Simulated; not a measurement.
# Nb3H and its competing phases

Level of theory: DFT PBE, scalar-relativistic, plane waves, PAW. Settings: cutoff 420 eV, Γ-centred meshes spaced at most about 0.3 Å⁻¹, and about 0.25 Å⁻¹ or finer for metals (2π included), Gaussian smearing. No spin polarisation.

The zero of energy is the elements' standard structures at the same level (H₂ as a molecule); no fitted shifts are applied.

Temperature and zero-point effects are left out. For metals, differences of a few meV/atom aren't resolved. With hydrogen, zero-point motion can shift formation energies by some tens of meV/atom.

The competitors are the elements and 2 reference phases of this chemical system (from databases or known types: NbH, NbH2), relaxed at the same level; other known phases may be missing.

The candidate was reached from: a relaxed cell, shaken at random and relaxed again.

```cif
data_structure
_symmetry_space_group_name_H-M 'P-1'
_symmetry_Int_Tables_number 2
_cell_length_a 4.7692
_cell_length_b 5.5671
_cell_length_c 5.5774
_cell_angle_alpha 63.517
_cell_angle_beta 64.704
_cell_angle_gamma 64.790
_cell_volume 114.65
loop_
_atom_site_label
_atom_site_type_symbol
_atom_site_symmetry_multiplicity
_atom_site_Wyckoff_symbol
_atom_site_fract_x
_atom_site_fract_y
_atom_site_fract_z
_atom_site_occupancy
Nb1 Nb 1 c 0.00000 0.50000 0.00000 1
Nb2 Nb 1 b 0.00000 0.00000 0.50000 1
Nb3 Nb 2 i 0.64858 0.99967 0.17575 1
Nb4 Nb 2 i 0.65537 0.50886 0.66746 1
H1 H 2 i 0.08127 0.87158 0.20150 1
```

Question: Where does it stand against these competitors?

Answer: Stable against them. Its formation energy is -0.107 eV/atom. The lowest competing mixture at this composition is this:

```
phase      space group   source  share of atoms  ΔE_f (eV/atom)
   Nb                -  element          0.6250           0.000
 NbH2  Fm-3m (No. 225)      COD          0.3750          -0.245
```

The mixture lies at -0.092 eV/atom, and the candidate lies 15 meV/atom below it (16 meV/atom from unrounded values). The candidate matches no cell in the subsets of the Crystallography Open Database and the Materials Project at hand. So it is stable against the phases compared, though an unlisted phase or errors of the functional could undo that. Whether it is a true minimum wasn't tested by phonons.
